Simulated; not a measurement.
Structures of Zr$_{2}$P: which is lowest?

Plane-wave DFT with scalar-relativistic PAW potentials, cutoff 500 eV, Γ-centred meshes chosen by cell and gap, Gaussian smearing with energies taken to zero width. Every cell was relaxed (cell and atoms) in a run of its own, within the symmetry of its start. Functional: r2SCAN.

Relaxed structures (starts from databases or built by putting these elements on another compound's sites):
A. Fm-3m, 3 atoms in the computed cell, a = 6.240 Å; sites (symmetry × multiplicity) P m-3m × 4, Zr -43m × 8; start: built
B. P4_2/mnm, 6 atoms in the computed cell, a = 5.983 Å, c = 3.707 Å; sites (symmetry × multiplicity) Zr m.2m × 4, P m.mm × 2; start: built

Q: Rank them by energy. Could pressure change the order?

A:
| structure | group | E − E(lowest) (meV/atom) | V (Å³/atom) | gap on mesh (eV) |
| --- | --- | --- | --- | --- |
| B | P4_2/mnm | 0.0 | 22.11 | 0.00 |
| A | Fm-3m | 45 | 20.25 | 0.00 |

B is lowest, 45 meV/atom under A. A is denser by 1.87 Å³/atom, so pressure favours it: ΔE/ΔV, with ΔE in eV and 1 eV/Å³ = 160.2 GPa, gives about 3.9 GPa for equal enthalpy if both cells were rigid, a rough figure since the two compress differently. Other structures may lie lower than all of these, and vibrations aren't counted.

Of two timed runs behind this (r2SCAN cell relaxation; inputs of 3 to 6 atoms), the shorter needed 71 s of wall time and the longer 2.5 min, on one thread of Arm Neoverse V1 or Intel Xeon at 2.7 GHz. Launch command: `dft run input.yaml --threads 1 --pin off --max-ram 2560MiB --backend cpu --events-out ev --progress --plain --runs-dir out`. The hosts were shared, so the times are rough. The program was a development build.
